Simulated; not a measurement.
SiO2 (rutile, P4_2/mnm) at seven volumes, the unnamed program at the r²SCAN level (PAW), shape and atoms relaxed at each. One row is withheld.

```
V (Å³/atom)  P (GPa)  gap on the k-mesh (eV)
-----------  -------  ----------------------
7.090              ?                       ?
7.324          21.90                    7.57
7.557           9.98                    7.02
7.791           0.00                    6.51
8.025          -8.23                    6.06
8.259         -14.85                    5.66
8.492         -19.94                    5.33
```

Problem. Fit the shown pressures and predict the withheld one.

Solution. P = (3/2)B₀(x^(7/2) − x^(5/2))[1 + (3/4)(B′ − 4)(x − 1)] with x = (V₀/V)^(2/3). Least squares on the six rows gives V₀ = 7.790 Å³/atom, B₀ = 298 GPa, B′ = 5.80. At V = 7.090, x = 1.0648 and P = 36.84 GPa. The run itself gave 36.02 GPa.

Problem. Do the same for the gap.

Solution. A parabola in y = ln(V/V₀) gives E_g = 6.51 + (-15.8)y + (24)y² eV; at y = -0.0942 that is 8.21 eV. The run gave 7.85 eV, so one smooth curve does not hold; the edges may move to other bands or points.

This is a known high-pressure phase of the composition, computed here without temperature, from compressed to stretched volumes. The cell was relaxed with r²SCAN under the symmetry of its start; of distortions, only those at the zone centre were tested, and only at the zero-pressure volume.

Potentials: the later of the program's two PAW sets.
